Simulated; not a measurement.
Hf₂SiB₂:
```yaml
crystal:
  lattice:
    - [3.12884, 0.00000, 0.00000]
    - [-1.56442, 2.70966, 0.00000]
    - [0.00000, 0.00000, 7.62725]
  atoms:
    - { symbol: Hf, position: [0.33333, 0.66667, 0.72096] }
    - { symbol: Hf, position: [0.33333, 0.66667, 0.27904] }
    - { symbol: Si, position: [0.00000, 0.00000, 0.00000] }
    - { symbol: B, position: [0.00000, 0.00000, 0.50000] }
    - { symbol: B, position: [0.66667, 0.33333, 0.50000] }
```

Relaxed with PBEsol. Special points in fractions of this cell's reciprocal vectors: Γ (0.000, 0.000, 0.000); M (0.500, 0.000, 0.000); K (0.333, 0.333, 0.000); A (0.000, 0.000, 0.500); L (0.500, 0.000, 0.500); H (0.333, 0.333, 0.500).

Problem. List the band energies nearest the Fermi level at these points for plane-wave PAW PBEsol.

Solution. In eV from the Fermi level; about four levels below and three above (degenerate sets whole), none deeper than 8.9 eV; points with the same levels are listed once.

```tsv
k	below	above
Γ	-2.83 -2.16 -2.16 -2.05	1.23 1.23 1.40 1.40
M	-4.10 -3.36 -2.17 -1.30	1.74 2.45 2.84
K	-2.64 -2.56 -2.19 -0.09	2.04 2.18 2.86
A	-4.61 -2.14 -2.14 -0.78	1.10 1.18 1.18
L	-2.89 -2.86 -2.64 -1.38	1.03 1.52 3.35
H	-2.59 -2.54 -2.36 -0.34	3.28 3.55 3.85
```

Space group P-6m2. The start of the workflow was typed in or built on a structure type; neither database checked (COD, Materials Project) lists it. Whether it is the stable phase at ambient conditions was not checked. Symmetry was held in the PBEsol relaxation; its stability against distortions is not shown here. No spin polarisation was allowed. Scalar-relativistic: spin–orbit coupling is off unless named, which matters more the heavier the elements.

Potentials: the earlier of the program's two PAW sets. The files were generated under PBE; for other functionals the program regenerates the frozen cores, and for LDA and PBEsol the local potential too.
